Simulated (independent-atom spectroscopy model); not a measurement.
Simulated ion backscattering from a thin film (Rutherford cross sections with L'Ecuyer screening, mean atomic weights, no energy loss or resonances); ideal resolution, and atoms about as light as the ion give no peak. Conditions: 1 MeV ⁴He ions, scattering angle 165°.

Question: Every element of the compound shows at least one peak. Which elements are present, and in what ratio?

```
energy (keV)  relative intensity
          75                0.67
         366                 4.6
         431                36.2
         751               100.0
```

In this model the signal per atom, relative to the largest, is 0.00668 for the peak at 75, 0.0918 for the peak at 366, 0.121 for the peak at 431, 1.00 for the peak at 751.

Answer: Li₂Mn₂OF₆. Assignments: 75 Li, 366 O, 431 F, 751 Mn. Intensity over signal per atom gives Li 0.67/0.00668 ≈ 100, O 4.6/0.0918 ≈ 50, F 36.2/0.121 ≈ 300, Mn 100.0/1.00 ≈ 100, in the ratio 2 : 1 : 6 : 2.
